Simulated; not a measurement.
The relaxed structure here is a generated cell of AlAu: the first start was made by a random draw of sites in a space group, and the end was not matched to a known phase here, so it may be hypothetical.

One stationary structure of AlAu. Space group Pmmm (No. 47). All values below come from PBE (plane waves to 420 eV, PAW, scalar-relativistic).

```cif
data_Al4Au4
_chemical_formula_sum 'Al4 Au4'
_space_group_name_H-M_alt 'Pmmm'
_space_group_IT_number 47
_space_group_name_Hall '-P 2 2'
_cell_length_a 4.88345
_cell_length_b 5.12522
_cell_length_c 7.87909
_cell_angle_alpha 90.000
_cell_angle_beta 90.000
_cell_angle_gamma 90.000
loop_
_atom_site_label
_atom_site_type_symbol
_atom_site_symmetry_multiplicity
_atom_site_Wyckoff_symbol
_atom_site_fract_x
_atom_site_fract_y
_atom_site_fract_z
_atom_site_occupancy
Al1 Al 2 i 0.25214 0.00000 0.00000 1
Al2 Al 1 e 0.00000 0.50000 0.00000 1
Al3 Al 1 c 0.00000 0.00000 0.50000 1
Au1 Au 1 d 0.50000 0.00000 0.50000 1
Au2 Au 2 t 0.50000 0.50000 0.16735 1
Au3 Au 1 h 0.50000 0.50000 0.50000 1
```

For AlAu, the volume per atom is 24.65 Å³ and the density comes out as 7.54 g/cm³. The band gap comes out as zero (metallic). The density of states at the Fermi level is about 0.41 states/eV/atom (0.05 eV Fermi–Dirac broadening, 10×9×6 k-mesh) and the shortest distances is Al–Al 2.42 Å; Al–Au 2.44 Å; Au–Au 2.56 Å. The k-mesh is 10×9×6.

Band energies at high-symmetry points (eV from the Fermi level; labels of this space group; no spin-orbit coupling), from −5 eV up to 3.6 eV:

| point | energies |
|---|---|
| Γ | -4.55 -4.54 -4.22 -4.08 -3.98 -3.83 -3.78 -3.12 -3.07 -2.77 -2.70 -2.42 -2.40 -2.25 -2.17 -1.98 -1.37 -1.08 0.46 0.66 1.28 1.31 2.38 3.21 3.31 3.41 3.55 |
| X | -4.75 -4.57 -4.51 -4.03 -4.01 -3.99 -3.85 -3.79 -3.56 -3.07 -2.92 -2.46 -2.37 -2.26 -2.25 -1.97 -1.18 -1.09 -0.66 -0.36 -0.19 2.85 2.94 3.26 3.47 |
| S | -4.90 -4.89 -4.74 -4.67 -4.57 -4.53 -4.34 -4.33 -4.26 -4.13 -3.95 -3.86 -3.82 -3.54 -3.50 -3.49 -3.02 -2.59 -2.49 -2.46 -2.42 -2.39 -1.11 -0.15 0.12 0.40 1.00 |
| Y | -4.92 -4.63 -4.62 -4.50 -4.43 -4.35 -4.31 -4.29 -4.27 -4.27 -4.02 -3.77 -3.69 -3.54 -3.38 -3.33 -2.96 -2.53 -2.42 -1.71 -1.68 -1.67 0.13 0.59 0.67 1.33 2.18 2.60 3.58 |
| Z | -4.69 -4.62 -4.35 -4.24 -4.21 -3.76 -3.46 -3.40 -3.26 -3.08 -2.77 -2.74 -2.28 -2.25 -1.69 -1.13 -0.80 -0.69 -0.04 0.36 0.39 0.84 3.00 3.11 3.55 |
| U | -4.69 -4.60 -4.51 -4.46 -4.29 -4.24 -3.83 -3.82 -3.38 -3.37 -3.10 -2.76 -2.55 -2.25 -2.17 -0.82 -0.72 -0.71 -0.65 0.41 0.90 1.59 2.02 2.07 2.83 3.14 3.33 |
| R | -4.99 -4.88 -4.68 -4.67 -4.59 -4.37 -4.33 -4.31 -4.22 -3.86 -3.85 -3.83 -3.81 -3.48 -3.44 -3.19 -2.77 -2.73 -2.71 -2.67 -2.51 -0.47 0.97 1.24 1.98 2.07 2.31 3.31 3.31 |
| T | -4.71 -4.67 -4.55 -4.52 -4.37 -4.24 -4.15 -4.01 -3.97 -3.90 -3.56 -3.47 -3.41 -3.31 -3.30 -3.13 -2.98 -1.74 -0.42 0.16 0.51 0.77 0.86 1.06 1.84 1.95 2.02 3.35 |

No spin polarisation in the result.

The run could not lose the symmetry of its start, so the end can be a saddle point.
